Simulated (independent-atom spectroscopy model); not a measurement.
Calculated for a thin film: kinematic factor at the mean atomic weight, Rutherford cross section in the laboratory frame with L'Ecuyer screening, area = atoms × cross section. Energy loss, isotope splitting and nuclear resonances are left out, resolution is ideal, and atoms about as light as the ion give no peak. Conditions: 2 MeV ⁴He ions, scattering angle 170°.

Problem. Every element of the compound shows at least one peak. Which elements are present, and in what ratio?

```tsv
energy (keV)	relative intensity
147	0.99
856	54.0
1497	100.0
```

In this model the signal per atom, relative to the largest, is 0.00657 for the peak at 147, 0.120 for the peak at 856, 1.00 for the peak at 1497.

Solution. Li₃Mn₂F₉. Assignments: 147 Li, 856 F, 1497 Mn. Intensity over signal per atom gives Li 0.99/0.00657 ≈ 150, F 54.0/0.120 ≈ 450, Mn 100.0/1.00 ≈ 100, in the ratio 3 : 9 : 2.
